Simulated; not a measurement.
La2O3 (La2O3 or Ni2Al3 type), relaxed and computed with several functionals (plane waves, PAW).

```json
[
 {"functional": "LDA", "a (Å)": "3.883", "c (Å)": "5.951", "V (Å³/atom)": "15.54", "gap (eV)": "3.73", "B₀ by P(V) fit (GPa)": "124"},
 {"functional": "PBE", "a (Å)": "3.941", "c (Å)": "6.188", "V (Å³/atom)": "16.64", "gap (eV)": "3.83", "B₀ by P(V) fit (GPa)": "108"},
 {"functional": "HSE06", "a (Å)": "3.919", "c (Å)": "6.139", "V (Å³/atom)": "16.33", "gap (eV)": "5.28", "B₀ by P(V) fit (GPa)": "117"},
 {"functional": "r²SCAN", "a (Å)": "?", "c (Å)": "?", "V (Å³/atom)": "?", "gap (eV)": "?", "B₀ by P(V) fit (GPa)": "?"}
]
```

### Question
Some entries are withheld; supply them.

### Answer

- r²SCAN, a (Å): 3.935
- r²SCAN, c (Å): 6.125
- r²SCAN, V (Å³/atom): 16.43
- r²SCAN, gap (eV): 4.23
- r²SCAN, B₀ by P(V) fit (GPa): 116

All cells were relaxed under the symmetry of their starts (and spin orders); stability against distortions was not tested throughout. Scalar-relativistic: spin–orbit coupling is off unless named, which matters more the heavier the elements.

Potentials: the earlier of the program's two PAW sets. The files were generated under PBE; for other functionals the program regenerates the frozen cores, and for LDA and PBEsol the local potential too.

The program is a plane-wave DFT code.
